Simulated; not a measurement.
# LaNi8Bi3 with scf.mixing.algorithm, scf.mixing.beta, hamiltonian.hubbard changed

All numbers are calculated (PBEsol, no spin polarisation, no spin-orbit coupling; PAW set soft_2, 420 eV, k-mesh 4×4×4), not measured. These are the settings of the reference run.

Cell:

```cif
data_structure
_symmetry_space_group_name_H-M 'P 1'
_symmetry_Int_Tables_number 1
_cell_length_a 5.0572
_cell_length_b 5.0657
_cell_length_c 7.1905
_cell_angle_alpha 90.089
_cell_angle_beta 90.008
_cell_angle_gamma 90.104
_cell_volume 184.21
loop_
_atom_site_label
_atom_site_type_symbol
_atom_site_fract_x
_atom_site_fract_y
_atom_site_fract_z
_atom_site_occupancy
Bi1 Bi 0.00169 0.49825 0.74788 1
Bi2 Bi 0.49867 0.00272 0.25348 1
La1 La 0.50143 0.50212 0.00104 1
Bi3 Bi 0.99893 0.99798 0.50132 1
Ni1 Ni 0.24896 0.50094 0.37686 1
Ni2 Ni 0.75051 0.00108 0.87783 1
Ni3 Ni 0.75165 0.50355 0.37587 1
Ni4 Ni 0.24494 0.00254 0.87382 1
Ni5 Ni 0.00207 0.75381 0.12561 1
Ni6 Ni 0.50356 0.24900 0.62479 1
Ni7 Ni 0.00065 0.24831 0.12735 1
Ni8 Ni 0.50020 0.75192 0.62675 1
```

The reference run of this cell is solved again as a single point with these keys changed:

| key | reference run | changed run |
| --- | --- | --- |
| scf.mixing.algorithm | not typed | msr1 |
| scf.mixing.beta | not typed | 0.05 |
| hamiltonian.hubbard | not typed | {sites: [{species: Ni, l: d, u_eff: 5.0}], double_counting: amf} |

Does this change matter?



| quantity | reference run | changed run |
| --- | --- | --- |
| pressure (GPa) | 0.0 | 0.4 |
| largest force (eV/Å) | 0.01 | 0.11 |
| gap on the mesh (eV) | 0.00 | 0.00 |

The Hamiltonian isn't the same, so energies aren't compared. It took 30 iterations.

Caveats: the reference run: a metal with Cr, Mn, Fe, Co or Ni was run without spin, and may be magnetic; a single point, atoms not relaxed again; a change of U can also leave the f or d shell in another state.

Time and hardware: of two timed runs behind this (inputs of 12 atoms), the shorter took 59 s of wall time and the longer 2.1 min, on 8 threads of AMD EPYC 7R43 (Zen 3). For example: PBEsol cell relaxation, 2.1 min. Launch command: `dft run input.yaml --threads 8 --pin off --max-ram 14336MiB --backend cpu --events-out ev --progress --plain --runs-dir out`. The hosts were shared, so the times are rough. The program was a development build.
